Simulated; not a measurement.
Br (molecular I2 type), relaxed with r²SCAN (plane waves, PAW): a = 7.109 Å, b = 4.245 Å, c = 8.760 Å, α = β = γ = 90.00°.

```
Property  Value
--------  -----
gap (eV)   1.66
```

Q: The same phase is relaxed and computed with r²SCAN+D4 in the same code. What are the cell and these values now?

A: a = 6.9067 Å, b = 4.2031 Å, c = 8.7034 Å, α = 90.00°, β = 90.00°, γ = 90.00°.

* **gap (eV)**: 1.65

Gas or liquid at ambient conditions: Br, molecular I2 type. Weakly bound layers, chains or molecules computed without a dispersion correction, so cells and soft constants are ill determined: Br, molecular I2 type with r²SCAN. All cells were relaxed under the symmetry of their starts (and spin orders); stability against distortions was not tested throughout. Spin–orbit coupling is left out wherever it is not named.

Potentials: the earlier of the program's two PAW sets. The files were generated under PBE; for other functionals the program regenerates the frozen cores, and for LDA and PBEsol the local potential too.

The program is a plane-wave DFT code.
